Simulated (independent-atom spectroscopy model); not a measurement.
## X-ray reflectivity of La₂O₃ / VO₂ / SiO₂

Calculated: specular X-ray reflectivity by Parratt recursion with Névot-Croce roughness and Henke factors; no beam divergence or background; θ is the grazing angle of incidence, not 2θ. Photon energy 6930.3 eV; layers from the top.

```
layer  density (g/cm³)  thickness (nm)  roughness of its top (nm)
La₂O₃             5.83            7.31                       0.66
  VO₂             4.22            35.8                       0.84
 SiO₂              2.2       substrate                       0.22
```

(θ (°), log₁₀ R): (0.080, -0.04), (0.110, -0.05), (0.140, -0.07), (0.170, -0.09), (0.200, -0.11), (0.230, -0.13), (0.260, -0.17), (0.290, -0.22), (0.320, -0.31), (0.350, -0.62), (0.380, -0.72), (0.410, -1.06), (0.440, -0.99), (0.470, -1.25), (0.500, -1.46), (0.530, -1.37), (0.560, -1.63), (0.590, -1.95), (0.620, -1.81), (0.650, -1.95), (0.680, -2.44), (0.710, -2.37), (0.740, -2.28), (0.770, -2.69), (0.800, -3.04), (0.830, -2.65), (0.860, -2.76), (0.890, -3.36), (0.920, -3.04), (0.950, -2.81), (0.980, -3.09), (1.010, -3.51), (1.040, -3.06), (1.070, -2.98), (1.100, -3.36), (1.130, -3.63), (1.160, -3.22), (1.190, -3.23), (1.220, -3.71), (1.250, -3.89), (1.280, -3.47), (1.310, -3.55), (1.340, -4.21), (1.370, -4.19), (1.400, -3.75), (1.430, -3.92), (1.460, -4.90), (1.490, -4.31), (1.520, -3.96), (1.550, -4.25)

The reflectivity stays below one half from 0.32° on. Away from its ends the grid shows 11 minima deeper than 0.02 in log₁₀ R, and log₁₀ R is -4.2 at 1.55°. Above the critical angle this step would barely resolve the fastest fringes.
